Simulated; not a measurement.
Crystals of one structure type (fcc (Cu type)), relaxed and computed with plane-wave PAW PBEsol.

```csv
crystal,a (Å),spin order and moments (μB)
Li,4.322,not spin-polarised
Ni,3.464,ferromagnetic; net 0.63 per atom; largest site about 0.7
Sr,5.919,not spin-polarised
Rh,3.780,not spin-polarised
Cs,[?],not spin-polarised
Ir,3.830,not spin-polarised
Au,4.082,not spin-polarised
Pb,4.935,not spin-polarised
```

Problem. Fill in the missing entries.

Solution. 
- Cs, a (Å): 7.569

Spin orders computed, not proven ground states: Ni, fcc (Cu type) ferromagnetic. Not the usual ambient phase: Li, fcc (Cu type); Cs, fcc (Cu type). All cells were relaxed under the symmetry of their starts (and spin orders); stability against distortions was not tested throughout. Rows with no word on spin ran without spin polarisation. Spin–orbit coupling is left out wherever it is not named.

Potentials: the earlier of the program's two PAW sets. The files were generated under PBE; for other functionals the program regenerates the frozen cores, and for LDA and PBEsol the local potential too.
